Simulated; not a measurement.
HfSiO₄:
```cif
data_Hf2O8Si2
_chemical_formula_sum 'Hf2 Si2 O8'
_space_group_name_H-M_alt 'P 1'
_space_group_IT_number 1
_cell_length_a 5.52814
_cell_length_b 5.52814
_cell_length_c 5.52814
_cell_angle_alpha 106.929
_cell_angle_beta 106.929
_cell_angle_gamma 114.686
loop_
_space_group_symop_operation_xyz
  'x, y, z'
loop_
_atom_site_label
_atom_site_type_symbol
_atom_site_fract_x
_atom_site_fract_y
_atom_site_fract_z
_atom_site_occupancy
Hf1 Hf 0.75000 0.25000 0.50000 1
Hf2 Hf 0.00000 0.00000 0.00000 1
Si1 Si 0.25000 0.75000 0.50000 1
Si2 Si 0.50000 0.50000 0.00000 1
O1 O 0.13333 0.31813 0.81521 1
O2 O 0.06813 0.75292 0.68479 1
O3 O 0.50292 0.31813 0.18479 1
O4 O 0.06813 0.38333 0.31521 1
O5 O 0.61667 0.93187 0.68479 1
O6 O 0.68187 0.86667 0.18479 1
O7 O 0.24708 0.93187 0.31521 1
O8 O 0.68187 0.49708 0.81521 1
```

Relaxed with PBEsol.

### Question
Decompose the optical modes at the zone centre into irreducible representations, and say which are infrared and Raman allowed.

### Answer
Point group 4/mmm: Γ_opt = 2A1g + A1u + A2g + 3A2u + 4B1g + B1u + B2g + 2B2u + 5Eg + 4Eu. Infrared: A2u, Eu. Raman: A1g, B1g, B2g, Eg.

### Question
Assign frequencies (DFPT, the unnamed program at the PBEsol level (PAW); without the LO–TO term).

### Answer
B1u 135, B1g 154, Eg 161, Eg 205, Eu 243, A2g 245, B2g 253, A2u 289, Eg 340, Eu 371, B1g 390, A1u 393, Eu 409, A1g 431, Eg 522, B2u 554, A2u 578, B1g 618, Eu 858, Eg 913, B2u 926, A1g 957, A2u 970, B1g 1006 cm⁻¹.

Subscripts of B labels follow the axes of the standard setting.

Space group I4_1/amd. The PBEsol relaxation kept the symmetry of its start. The run is not spin-polarised. Spin–orbit coupling is left out wherever it is not named.

Potentials: the later of the program's two PAW sets.
